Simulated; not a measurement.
Given:

TlF:
Space group Pbcm (No. 57); a = 6.173 Å, b = 5.612 Å, c = 5.191 Å, α = β = γ = 90.00°

| atom | site | symmetry | x | y | z |
|---|---|---|---|---|---|
| Tl | 4d | ..m | 0.7481 | 0.0061 | 0.2500 |
| F | 4d | ..m | 0.1390 | 0.0724 | 0.2500 |

This is the r²SCAN+D4-relaxed structure.

Task: All from r²SCAN+D4 (plane waves, PAW), unless another level is named. Predict the Bader charges.

Result: Tl +0.80, F -0.80 e.

The first step of the workflow began from a Materials Project structure, measured or hypothetical; the Crystallography Open Database files this formula in space group No. 57, but the cells were not matched. Whether it is the stable phase at ambient conditions was not checked. The r²SCAN+D4 relaxation kept the symmetry of its start; whether a distortion lowers the energy is not shown. Spin–orbit coupling is left out wherever it is not named.

Potentials: the earlier of the program's two PAW sets. The files were generated under PBE; for other functionals the program regenerates the frozen cores, and for LDA and PBEsol the local potential too.
